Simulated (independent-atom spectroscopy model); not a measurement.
Ion backscattering of MgVGe₂O₆

Material: MgVGe₂O₆, density 4.472 g/cm³ (from a DFT-relaxed cell). Simulated ion backscattering from a thin film (Rutherford cross sections with L'Ecuyer screening, mean atomic weights, no energy loss or resonances); ideal resolution, and atoms about as light as the ion give no peak.

Input settings:

```yaml
task: "rbs"
elements: ["Mg", "V", "Ge", "O"]
counts: [1, 1, 2, 6]
density: 4.472   # g/cm^3
ion: "He"
ion_energy: 2.0   # MeV
scattering_angle: 160   # deg
```

Conditions: 2 MeV ⁴He ions, scattering angle 160°.

```
energy (keV)  assignment  relative intensity  kinematic factor  cross section (b/sr)
         742           O                16.8            0.3708                0.0780
        1049          Mg                 6.7            0.5247                 0.188
        1474           V                25.7            0.7368                 0.718
        1615          Ge               100.0            0.8073                  1.40
```

Question: How do the shares of the listed intensity compare with the atomic fractions?

Answer: Ge: 67.0 % of the intensity, 20.0 % of the atoms; V: 17.2 % of the intensity, 10.0 % of the atoms; O: 11.2 % of the intensity, 60.0 % of the atoms; Mg: 4.5 % of the intensity, 10.0 % of the atoms. The Rutherford cross section grows roughly as Z².
